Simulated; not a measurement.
# What moves the pressure of Ac?

```yaml
crystal:
  lattice:
    - [0.00000, 2.84811, 2.84811]
    - [2.84811, 0.00000, 2.84811]
    - [2.84811, 2.84811, 0.00000]
  atoms:
    - { symbol: Ac, position: [0.00000, 0.00000, 0.00000] }
```

Structure from Materials Project entry mp-10018 (possibly hypothetical), not relaxed further.

All numbers below come from DFT, PBE, all-electron LAPW, scalar-relativistic.

Numerical set-up: a Γ-centred 11×11×11 k mesh, Fermi–Dirac smearing of 0.05 eV, basis error target 0.25 meV/atom, no spin polarisation.

Spin–orbit coupling is off unless a change turns it on.

In this reference run the pressure is -0.4 GPa (positive in compression). Each change below is made alone, on the same k mesh, with fractional coordinates held unless an atom is moved; x, y and z are the Cartesian axes.

(1) Order the changes by the shift of the pressure, most negative first.
A. volume scaled by 0.97
B. functional pbesol
C. functional lda
D. volume scaled by 1.03
E. spin-orbit coupling on
F. no relativity

## Answers

(1) F (-5.0 GPa), C (-2.6 GPa), B (-1.6 GPa), D (-0.6 GPa), E (-0.1 GPa), A (+0.7 GPa).

Timing: 7 timed runs behind this took 4.9 to 63 s of wall time each (median 7 s), on one thread (processor not recorded). The program was a development build.
